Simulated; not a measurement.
Consider the following.

Sn:
```
Sn
1.0
    3.20789     0.00000     0.00000
   -1.60394     2.77811     0.00000
    0.00000     0.00000     3.01594
Sn
1
Direct
  0.00000   0.00000   0.00000
```

This is the PBEsol-relaxed structure. x, y and z are the axes in which the lattice vectors are written.

Q: All from plane-wave PAW PBEsol, unless another level is named. Predict the Young's modulus.

A: 64.1 GPa.

Q: And the elastic constants (relaxed ions, GPa)?

A: C11 = 95.3, C12 = 65.1, C13 = 7.7, C33 = 145, C44 = 20.9.

Space group P6/mmm (simple hexagonal). The start of the workflow was typed in or built on a structure type; neither database checked (COD, Materials Project) lists it. It is not the phase usual at ambient conditions (space group No. 141). The cell was relaxed with PBEsol under the symmetry of its start; its stability against distortions is not shown here. As this level gives no gap, shear constants depend on the k-mesh and smearing (Fermi–Dirac, 0.1 eV here). Spin–orbit coupling is left out wherever it is not named.

Potentials: the earlier of the program's two PAW sets. The files were generated under PBE; for other functionals the program regenerates the frozen cores, and for LDA and PBEsol the local potential too.
